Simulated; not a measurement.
GaAgS2 (chalcopyrite)

```
GaAgS2
1.0
   -2.87787     2.87787     5.19619
    2.87787    -2.87787     5.19619
    2.87787     2.87787    -5.19619
Ag Ga S
2 2 4
Direct
  0.75000   0.25000   0.50000
  0.00000   0.00000   0.00000
  0.25000   0.75000   0.50000
  0.50000   0.50000   0.00000
  0.16432   0.12500   0.53932
  0.58568   0.62500   0.46068
  0.37500   0.83568   0.96068
  0.87500   0.41432   0.03932
```

Equation-of-state scan: isotropic scaling of the cell above, V₀ being its volume. The atoms relax within the cell's symmetry.

Computed with r2SCAN (plane waves to 500 eV, PAW, scalar-relativistic). k mesh 8×8×8 (Γ-centred), Fermi-Dirac smearing 0.05 eV. Energies are smeared free energies. Stress and pressure are positive under compression. With the shape held, the modulus is that of even scaling; a crystal free to change shape is softer. GaAgS2 was relaxed with its symmetry unable to fall. ΔE is measured from the relaxed starting cell.

```tsv
V (Å³/atom)	ΔE (meV/atom)
19.366	withheld
19.904	30.3
20.442	12.8
20.980	3.0
21.518	0.0
22.056	2.7
22.594	10.5
23.132	22.5
23.670	38.2
```

Question: Fit a third-order Birch-Murnaghan form (E₀, V₀, B₀, B₀′ free) to the given rows and predict ΔE at V = 19.366.

Answer: Least squares on the 8 given rows: ΔE = E₀ + (9V₀B₀/16)·y²·[2 + (B₀′ − 4)y], y = (V₀/V)^(2/3) − 1, with V₀ = 21.518 Å³/atom, B₀ = 68.76 GPa (160.2 GPa = 1 eV/Å³; the term in eV is multiplied by 1000), B₀′ = 4.96, E₀ = -0.01 meV/atom; root-mean-square residual 0.02 meV/atom. At 19.366 the fit gives 56.9 meV/atom; the calculation gives 56.7 meV/atom, so the extrapolation is off by 0.2 (+0.4 %). For the pressure the fit gives 9.42 GPa against the computed 9.36 GPa.

(A scan under strain: stresses follow from slopes of the energy per volume, elastic moduli from its curvatures.)
